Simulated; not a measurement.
A starting guess for ScPd3N:

```
CELL_PARAMETERS angstrom
      4.02720     0.00000     0.00000
      0.00000     4.02720     0.00000
      0.00000     0.00000     4.02720
ATOMIC_POSITIONS crystal
  Sc 0.00000 0.00000 0.00000
  Pd 0.00000 0.50000 0.50000
  Pd 0.50000 0.00000 0.50000
  Pd 0.50000 0.50000 0.00000
  N  0.50000 0.50000 0.50000
```

What pressure does plane-wave PAW PBE find here?

27.9 GPa.

Cell and atoms are relaxed under the start's symmetry. What changes?

The volume grows by 13.7 % and the energy changes by -137 meV/atom; space group Pm-3m. Structure at the end of this first relaxation, on a coarse k-mesh:
```
CELL_PARAMETERS angstrom
      4.20281     0.00000     0.00000
      0.00000     4.20281     0.00000
      0.00000     0.00000     4.20281
ATOMIC_POSITIONS crystal
  Sc 0.00000 0.00000 0.00000
  Pd 0.00000 0.50000 0.50000
  Pd 0.50000 0.00000 0.50000
  Pd 0.50000 0.50000 0.00000
  N  0.50000 0.50000 0.50000
```

The start of the workflow was typed in or built on a structure type; neither database checked (COD, Materials Project) lists it. Whether it is the stable phase at ambient conditions was not checked. The PBE relaxation kept the symmetry of its start; its stability against distortions is not shown here. The run is not spin-polarised.

Potentials: the earlier of the program's two PAW sets.
